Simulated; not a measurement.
Relaxed-ion elastic tensor of SnS in space group Pnma (No. 62; Sn on 4c, S on 4c) in GPa (Voigt order), DFT-r²SCAN+D4 with PAW potentials; density 4.90 g/cm³, 25.57 Å³ per atom.

```
32.4   9.0  10.0   0.0   0.0   0.0
 9.0  74.6  29.3   0.0   0.0   0.0
10.0  29.3  28.9   0.0   0.0   0.0
 0.0   0.0   0.0  32.3   0.0   0.0
 0.0   0.0   0.0   0.0  18.9   0.0
 0.0   0.0   0.0   0.0   0.0  19.8
```

**Question.** Is the crystal mechanically stable?

**Answer.** Yes: the smallest eigenvalue of C is 13.1 GPa.

**Question.** Work out the Voigt, Reuss and Hill averages.

**Answer.** K_V = 25.8, K_R = 20.2, K_H = 23.0; G_V = 20.0, G_R = 14.7, G_H = 17.4 GPa.

**Question.** Give Young's modulus, Poisson's ratio, Pugh's ratio and the universal anisotropy index.

**Answer.** E = 9KG/(3K + G) = 41.6 GPa; ν = 0.20; K/G = 1.33 (brittle by the Pugh limit of 1.75); A_U = 5G_V/G_R + K_V/K_R − 6 = 2.09.

**Question.** Estimate the sound speeds and the Debye temperature.

**Answer.** v_l = √((K + 4G/3)/ρ) = 3070 m/s, v_t = √(G/ρ) = 1880 m/s, mean 2080 m/s; Θ = (h/k)(3n/4πV)^(1/3) v_m = 210 K.

**Question.** Solve the Christoffel equation for the three sound speeds along x, y, z.

**Answer.** Eigenvalues of C_ijkl n_j n_l equal ρv². In km/s, slowest first: x 1.96, 2.01, 2.57; y 2.01, 2.57, 3.90; z 1.96, 2.43, 2.57.

**Question.** How much does each axis shrink under pressure?

**Answer.** Linear compressibilities β_i = Σ_j S_ij (j = 1 to 3): x 23, y 0.23, z 27 per TPa.

The cell was relaxed with r²SCAN+D4 under the symmetry of its start; of distortions, only those at the zone centre were tested. Spin–orbit coupling is left out wherever it is not named.

Potentials: the earlier of the program's two PAW sets.
